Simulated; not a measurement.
CuI (zinc blende, F-43m) at seven volumes, r²SCAN in a plane-wave PAW code, scaled uniformly. One row is withheld.

```
V (Å³/atom)  P (GPa)  gap on the k-mesh (eV)
-----------  -------  ----------------------
24.825          5.27                    1.97
25.644             ?                       ?
26.462          1.44                    1.76
27.281          0.00                    1.67
28.099         -1.20                    1.58
28.917         -2.20                    1.50
29.736         -3.02                    1.43
```

Q: Fit the shown pressures and predict the withheld one.

A: Third-order Birch–Murnaghan: P = (3/2)B₀(x^(7/2) − x^(5/2))[1 + (3/4)(B′ − 4)(x − 1)] with x = (V₀/V)^(2/3). Least squares on the six rows gives V₀ = 27.279 Å³/atom, B₀ = 43.79 GPa, B′ = 5.17. At V = 25.644, x = 1.0421 and P = 3.18 GPa. The run itself gave 3.18 GPa.

Q: Do the same for the gap.

A: A parabola in y = ln(V/V₀) gives E_g = 1.67 + (-3.0)y + (2)y² eV; at y = -0.0618 that is 1.86 eV. The run gave 1.86 eV.

The r²SCAN relaxation kept the symmetry of its start. The run is not spin-polarised. Scalar-relativistic: spin–orbit coupling is off unless named, which matters more the heavier the elements.

Potentials: the earlier of the program's two PAW sets. The files were generated under PBE; for other functionals the program regenerates the frozen cores, and for LDA and PBEsol the local potential too.
